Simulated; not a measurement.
A starting guess for HfGe:

```
CELL_PARAMETERS angstrom
      3.34154     0.00000     0.00000
      0.00000     3.34154     0.00000
      0.00000     0.00000     3.34154
ATOMIC_POSITIONS crystal
  Hf 0.00000 0.00000 0.00000
  Ge 0.50000 0.50000 0.50000
```

What pressure does plane-wave PAW PBE find here?

0.9 GPa.

Cell and atoms are relaxed under the start's symmetry. What changes?

The volume grows by 0.8 % and the energy changes by 0 meV/atom; space group Pm-3m. Structure at the end of this first relaxation, on a coarse k-mesh:
```
CELL_PARAMETERS angstrom
      3.35017     0.00000     0.00000
      0.00000     3.35017     0.00000
      0.00000     0.00000     3.35017
ATOMIC_POSITIONS crystal
  Hf 0.00000 0.00000 0.00000
  Ge 0.50000 0.50000 0.50000
```

A made-up cell: these elements were put on the sites of a structure type; neither database checked (COD, Materials Project) lists it. Its standing as an ambient phase is unchecked. The PBE relaxation kept the symmetry of its start; its stability against distortions is not shown here. The run is not spin-polarised. Scalar-relativistic: spin–orbit coupling is off unless named, which matters more the heavier the elements.

Potentials: the later of the program's two PAW sets.
